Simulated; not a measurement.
An unnamed-code run. Input:

Unnamed-code input:
```yaml
crystal:
  lattice:
    - [-1.6095076159, 1.6095076159, 2.5106132423]
    - [1.6095076159, -1.6095076159, 2.5106132423]
    - [1.6095076159, 1.6095076159, -2.5106132423]
  atoms:
    - { symbol: In, position: [0.0, 0.0, 0.0] }
kpoints:
  mp_grid: { grid: [18, 18, 18] }
  band_path:
    path:
      - [[0.0, 0.0, 0.0], [0.0, 0.0, 0.5], [0.25, 0.25, 0.25], [0.0, 0.5, 0.0], [0.0, 0.0, 0.0], [0.5, 0.5, -0.5], [0.3527463612, 0.6472536388, -0.3527463612]]  # Γ-X-P-N-Γ-M-S
      - [[-0.3527463612, 0.3527463612, 0.3527463612], [0.0, 0.0, 0.0]]  # S_0-Γ
      - [[0.0, 0.0, 0.5], [-0.2054927225, 0.2054927225, 0.5]]  # X-R
      - [[0.5, 0.5, -0.2054927225], [0.5, 0.5, -0.5]]  # G-M
    npoints: 12
basis: { xc_grid: 2 }
hamiltonian:
  xc: pbe
  dispersion: d3bj
  pseudopotentials: { kind: paw }
scf:
  n_extra_bands: 8
  convergence: { dr2_threshold: 0.0000000001 }
  occupations: { method: gaussian, width: 0.1 }
checkpoint: { write: metal.run }
output:
  forces: true
  stress: true
  eigenvalues: true
  cutoff_correction: 700 eV
  dos:
    e_range: [-15.0, 12.0]
    de: 0.05
    nscf_kmesh: { grid: [27, 27, 27] }
    projected: { site_lists: { cell: [In] } }
```

Output (shortened):

```
Pseudopotentials: kind: paw
Pseudopotential: In, paw, valence charge 13
Functional definition: PBE
Crystal: 1 atoms, lattice volume = 26.015 Å³
Basis set: ecut = 420 eV, 525 PW (Γ), exchange–correlation on 48×48×48 points (8 copies of the dense FFT grid, shifted against one another)
Bands: 15, of which v1, the nominal top of the filled ones, is band 7 counted from 1 (6 counted from 0)
Symmetry: 16 space group operations
Space group: I4/mmm (ITA 139), of the structure as read, at distance tolerance 3.0e-5 Å
k-points: 480 of 5832
Initial wavefunctions: pseudopotential atomic-orbital guess
Eigensolver: davidson
Functional: x = pbe(κ = 0.804, μ = 0.2195149727645171), c = pbe(β = 0.06672455060314922)
SCF iter   1: F=—  HF=-5598.176938 eV  |F-HF|=—  |Δ(HF+E_count)|=         —  Δρ=1.03e-3  dr2=2.21e-4  ethr=1.77e-3  ⟨swp⟩=5.0  Hψ=38705  notcnv=0  defer=587
all-band conjugate gradients solve this SCF's bands
preconditioner: auto → none
SCF iter   2: F=—  HF=-5598.176595 eV  |F-HF|=—  |Δ(HF+E_count)|=   3.43e-4  Δρ=6.47e-4  dr2=1.08e-4  ethr=1.70e-6  ⟨swp⟩=2.3  Hψ=13615  notcnv=0  defer=600
SCF iter   3: F=—  HF=-5598.176622 eV  |F-HF|=—  |Δ(HF+E_count)|=   2.70e-5  Δρ=3.38e-4  dr2=2.07e-5  ethr=8.29e-7  ⟨swp⟩=2.1  Hψ=8626  notcnv=0  defer=600
SCF iter   4: F=—  HF=-5598.176608 eV  |F-HF|=—  |Δ(HF+E_count)|=   1.34e-5  Δρ=1.00e-4  dr2=1.86e-6  ethr=1.59e-7  ⟨swp⟩=2.2  Hψ=8411  notcnv=0  defer=600
SCF iter   5: F=—  HF=-5598.176609 eV  |F-HF|=—  |Δ(HF+E_count)|=   4.77e-7  Δρ=1.24e-4  dr2=2.51e-6  ethr=1.43e-8  ⟨swp⟩=2.0  Hψ=8789  notcnv=0  defer=600
SCF iter   6: F=—  HF=-5598.176607 eV  |F-HF|=—  |Δ(HF+E_count)|=   1.57e-6  Δρ=6.27e-5  dr2=6.32e-7  ethr=1.43e-8  ⟨swp⟩=2.5  Hψ=8853  notcnv=0  defer=600
SCF iter   7: F=—  HF=-5598.176607 eV  |F-HF|=—  |Δ(HF+E_count)|=   5.00e-7  Δρ=1.48e-5  dr2=3.50e-8  ethr=4.86e-9  ⟨swp⟩=2.0  Hψ=8082  notcnv=0  defer=600
SCF iter   8: F=—  HF=-5598.176607 eV  |F-HF|=—  |Δ(HF+E_count)|=   2.99e-8  Δρ=1.76e-6  dr2=5.10e-10  ethr=2.69e-10  ⟨swp⟩=2.0  Hψ=8084  notcnv=0  defer=600
SCF iter   9: F=-5598.176607 eV  HF=-5598.176607 eV  |F-HF|=9.09e-13  |Δ(HF+E_count)|=  4.33e-10  Δρ=9.30e-8  dr2=1.31e-12  ethr=1.00e-12  ⟨swp⟩=8.7  Hψ=30529  notcnv=0
SCF 1 converged in 9 iterations: F = -5598.176607 eV  dr2 = 1.31e-12
NSCF: frozen V_eff on 112 k-points
NSCF: frozen V_eff on 1470 k-points
SCF converged after 9 iterations
Free energy (F): -5598.176607 eV
Harris-Foulkes:  -5598.176607 eV  (|F-HF|=9.09e-13)
Internal energy: -5598.174552 eV  (E = F + TS)
E sigma→0 (E₀):  -5598.175579 eV
Entropy (-TS):   -0.002055 eV (-2.055 meV/atom)
Estimated correction to a cutoff of 700 eV: -0.001341 eV
Fermi energy:    10.346488 eV
--- Per-component energies (eV) ---
  E_band       = -22.516925
  E_kinetic    = 241.502608
  E_local      = -1071.811196  (includes V_loc(G=0)·N_el)
  E_nonlocal   = 366.087077
  E_hartree    = 420.410780
  E_xc         = -216.076360
  E_vxc        = -100.093104  (∫ρ·V_xc dr)
  E_paw        = -4152.181603  (= ΣΔE_a)
  E_vpaw       = -299.023939  (= ΣTr[D̂ρ^β])
  E_aug_tail   = 0.000026  (compensation charges beyond the density's cutoff)
  E_ewald      = -1185.765645
  E_disp       = -0.340239  (pairwise vdW)
  E_smearing   = -0.002055  (= −TS)
  E_closure    = 0.000000  (closes the sum)
  Σ components = -5598.176607   (vs F -5598.176607, Δ=0.00e0)
  [band-id]    e_kinetic+e_local+e_nonlocal+2·e_hartree+e_vxc+e_vpaw+e_augmentation_tail = -22.516969   (vs E_band -22.516925, Δ=-4.35e-5)
--- Forces (eV/Å), atoms counted from 1 ---
  atom   1  In     0.00000000     0.00000000     0.00000000
  max |Σ_I F_I| component: 0.0 eV/Å
--- Stress (GPa, compression-positive) ---
       -0.000521       0.000000       0.000000
        0.000000      -0.000521       0.000000
        0.000000       0.000000      -0.001920
  P = ⅓ Tr σ = -0.0010 GPa (-0.010 kbar)
  The stress holds the Pulay correction. Without it, at fixed plane waves, as pw.x and ABINIT print it: P = -0.0451 GPa
  The stress includes an estimate of the error left by incomplete SCF convergence (largest component 0.0001 GPa).
--- Band table (eV; the first three rows and the last of 480) ---
  k-point 0: bands = ["-4.4087", "-4.2617", "-4.2617", "-4.2130", "-4.0713", "0.7530", "20.9318", "20.9318", "21.1410", "21.9619", "24.3327", "24.5106", "24.5106", "24.9549", "26.4000"]
  k-point 1: bands = ["-4.3941", "-4.2693", "-4.2545", "-4.2085", "-4.0778", "0.8493", "20.2825", "20.5085", "20.5600", "21.4964", "25.0034", "25.0728", "25.1462", "25.3290", "26.7006"]
  k-point 2: bands = ["-4.3514", "-4.2910", "-4.2334", "-4.1979", "-4.0954", "1.1397", "19.0583", "19.3242", "19.7252", "20.6663", "25.1738", "25.3744", "26.4840", "26.5632", "26.8411"]
  k-point 479: bands = ["-4.5726", "-4.4372", "-3.9792", "-3.9556", "-3.9556", "7.1391", "7.5089", "15.3279", "15.3279", "18.7571", "18.8489", "32.9584", "34.9274", "34.9274", "35.1176"]
  band table: 15 of 15 bands, residual norms ≤ 1.0e-3 eV
```

Cost: very roughly 40 core-seconds on shared cores.

Symmetry was held in the PBE+D3(BJ) relaxation. The pairwise dispersion correction was not fitted to metals. Axis ratios of metals converge slowly with the k-mesh, so a and c are less sure than the volume. Scalar-relativistic: spin–orbit coupling is off unless named, which matters more the heavier the elements.

Potentials: the later of the program's two PAW sets.

The unnamed code is a plane-wave DFT program.
